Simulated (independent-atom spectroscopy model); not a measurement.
LaYCo₈B₂: X-ray fluorescence

Material: LaYCo₈B₂, density 7.918 g/cm³ (from a DFT-relaxed cell). Calculated with the Sherman equation for a thick sample under monochromatic light: primary fluorescence only, ideal detector. Only a fixed set of main lines is modelled (Kα, Kβ; from Sc Lℓ, Lη, Lα, Lβ1-4,6,15, Lγ1-3; from Gd Mα and Mβ, which are rough), and Siegbahn partners within 80 eV are merged at their weighted mean. Lines under 1 keV or 0.3 % are left out.

Conditions: 17.479 keV photons, incidence 45°, take-off 45° from the surface.

```
energy (keV)  assignment  relative intensity  depth (μm)
       4.649    La Lα1,2                 1.8         3.0
       5.042      La Lβ1                 1.2         3.6
       5.143      La Lβ3                0.43         3.8
       5.384   La Lβ2,15                0.39         4.1
       6.925    Co Kα1,2                64.9         4.3
       7.649    Co Kβ1,3                10.6         5.2
      14.933     Y Kα1,2               100.0         8.6
      16.734     Y Kβ1,3                18.9          10
      17.013       Y Kβ2                 2.6          10
```

The depth is the 1/e sampling depth of each line in this geometry.

No peak is listed for B: its lines are not excited, lie outside the range or fall under the cut.
